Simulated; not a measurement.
Q: Each is relaxed and computed with an electronic-structure code at the r²SCAN level (PAW). Which is the only metal?
(A) AlCuGeSe4, I-4 (Al on 2c, Cu on 2a, Ge on 2b, Se on 8g)
(B) Cu3Ge, Pmmn (Cu on 2b, Cu on 4e, Ge on 2a)
(C) BaCu2S2, I4/mmm (Ba on 2a, Cu on 4d, S on 4e)
(D) CuF2, P2_1/c (Cu on 2b, F on 4e)

A: B, Cu3Ge, Pmmn (Cu on 2b, Cu on 4e, Ge on 2a). Cu3Ge: metal; AlCuGeSe4: gap 1.34 eV (indirect); CuF2: gap 1.27 eV (indirect); BaCu2S2: gap 0.74 eV (direct). Spin orders computed, not proven ground states: CuF2, P2_1/c (Cu on 2b, F on 4e) antiferromagnetic. Standing as an ambient phase not checked: Cu3Ge, Pmmn (Cu on 2b, Cu on 4e, Ge on 2a); AlCuGeSe4, I-4 (Al on 2c, Cu on 2a, Ge on 2b, Se on 8g); CuF2, P2_1/c (Cu on 2b, F on 4e); BaCu2S2, I4/mmm (Ba on 2a, Cu on 4d, S on 4e). All cells were relaxed under the symmetry of their starts (and spin orders); stability against distortions was not tested throughout. Rows with no word on spin ran without spin polarisation. No Hubbard U is applied. Spin–orbit coupling is left out wherever it is not named.

Potentials: the later of the program's two PAW sets.
